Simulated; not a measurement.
RbBr:
```xyz
2
Lattice="0.0000 3.4874 3.4874 3.4874 0.0000 3.4874 3.4874 3.4874 0.0000" Properties=species:S:1:pos:R:3 pbc="T T T"
Rb     0.0000     0.0000     0.0000
Br     3.4874     3.4874     3.4874
```

Relaxed with HSE06. Special points in fractions of this cell's reciprocal vectors: Γ (0.000, 0.000, 0.000); X (0.500, 0.000, 0.500); U (0.625, 0.250, 0.625); K (0.375, 0.375, 0.750); L (0.500, 0.500, 0.500); W (0.500, 0.250, 0.750).

**Question.** List the band energies nearest the valence-band maximum at these points for HSE06 in a plane-wave PAW code.

**Answer.** In eV from the valence-band maximum; about four levels below and three above (degenerate sets whole), none deeper than 8.9 eV; points with the same levels are listed once.

```csv
k,below,above
Γ,0.00 0.00 0.00,5.38 8.51 8.51 8.51
X,-0.48 -0.17 -0.17,6.79 8.20 10.14
U,-0.47 -0.42 -0.25,7.49 9.17 9.21
L,-0.93 -0.32 -0.32,7.81 8.77 10.73 10.73
W,-0.46 -0.35 -0.35,8.21 8.21 9.35
```

Space group Fm-3m (rock salt). Symmetry was held in the HSE06 relaxation. The hybrid was solved on a coarse mesh, the path and, where they were found, the r²SCAN edge points; its band edges are the extreme levels among these. Scalar-relativistic: spin–orbit coupling is off unless named, which matters more the heavier the elements.

Potentials: the later of the program's two PAW sets.
